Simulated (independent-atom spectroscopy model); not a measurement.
Sm₂In₈Pd: electron backscattering and penetration

Material: Sm₂In₈Pd, density 8.257 g/cm³ (from a DFT-relaxed cell). Monte Carlo simulation with 6000 electron tracks, free-atom Dirac elastic cross sections and the Joy-Luo stopping power; no straggling, secondaries or channelling.

Input settings:

```yaml
task: "sem"
elements: ["Sm", "In", "Pd"]
counts: [2, 8, 1]
density: 8.257   # g/cm^3
beam_energy: [7, 20, 50]   # keV
tilt: 70   # deg
```

Beam tilt 70° from the normal.

```csv
beam (keV),backscatter coefficient,mean exit energy / beam energy,depth holding 99 % of tracks (nm),median deposition depth (nm),radius holding 90 % of exits (nm)
7,0.64,0.83,200,46,110
20,0.65,0.85,1000,260,570
50,0.66,0.86,4700,1200,2400
```

Run: 1.6 s of CPU time on 1 thread of Intel(R) Xeon(R) Processor @ 2.60GHz (shared host), peak memory 0.87 GiB.
